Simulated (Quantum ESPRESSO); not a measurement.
# Band energies of GaAlN2

```xyz
4
Lattice="3.1430 0.0000 0.0000 0.0000 3.1430 0.0000 0.0000 0.0000 4.4239" Properties=species:S:1:pos:R:3 pbc="T T T"
N      1.5715     0.0000     3.2717
N      0.0000     1.5715     1.1522
Al     1.5715     1.5715     2.2119
Ga     0.0000     0.0000     0.0000
```

PBE (stringent potentials; pw.x of Quantum ESPRESSO, ONCV potentials, scalar-relativistic); path ΓXMΓZRAZ,XR,MA; energies in eV from the valence-band maximum.

```csv
k (1/Å),point,band 13,band 14,band 15,band 16,band 17,band 18,band 19,band 20
0.00,Γ,-2.32,-2.32,-0.21,0.00,0.00,2.85,3.58,7.66
0.67,,-4.07,-3.29,-1.54,-1.51,-0.29,5.54,6.17,8.61
1.00,X,-4.43,-2.91,-2.85,-0.98,-0.68,7.12,7.19,8.06
1.44,,-4.41,-2.66,-2.62,-1.94,-1.90,5.39,5.63,7.85
2.00,M,-4.94,-2.26,-2.25,-2.24,-2.24,3.35,3.35,6.42
2.20,,-4.79,-2.46,-2.45,-2.16,-2.15,3.60,3.80,6.66
2.91,,-3.28,-3.06,-2.04,-0.81,-0.72,4.87,5.51,8.72
3.41,Γ,-2.32,-2.32,-0.21,0.00,0.00,2.85,3.58,7.66
3.65,,-2.19,-2.19,-0.79,-0.18,-0.18,3.42,4.00,7.80
4.12,Z,-2.54,-1.55,-1.55,-0.99,-0.99,5.27,5.38,8.00
4.42,,-3.49,-1.43,-1.37,-1.06,-0.91,5.67,5.91,8.15
5.02,,-6.09,-0.98,-0.88,-0.62,-0.57,5.28,6.61,9.08
5.12,R,-6.16,-0.96,-0.86,-0.60,-0.56,5.24,6.60,9.17
5.72,,-5.17,-3.28,-2.96,-1.78,-1.77,6.62,6.80,7.75
6.12,A,-4.34,-3.92,-3.24,-3.20,-3.20,6.20,6.20,8.88
6.40,,-4.70,-3.88,-3.62,-2.26,-2.06,6.41,6.45,8.34
7.06,,-3.89,-2.31,-2.05,-0.86,-0.55,6.26,6.90,8.18
7.54,Z,-2.54,-1.55,-1.55,-0.99,-0.99,5.27,5.38,8.00
7.54,X,-4.43,-2.91,-2.85,-0.98,-0.68,7.12,7.19,8.06
7.64,,-4.60,-2.73,-2.69,-0.98,-0.67,7.02,7.22,8.08
8.25,R,-6.16,-0.96,-0.86,-0.60,-0.56,5.24,6.60,9.17
8.25,M,-4.94,-2.26,-2.25,-2.24,-2.24,3.35,3.35,6.42
8.96,A,-4.34,-3.92,-3.24,-3.20,-3.20,6.20,6.20,8.88
```

The PBE gap is direct, 2.85 eV at Γ.

Spin-orbit splittings are left out.

Geometry relaxed with PBEsol.

The structure is a Materials Project entry; no match was found in the copy of COD used, and its stability was not checked.
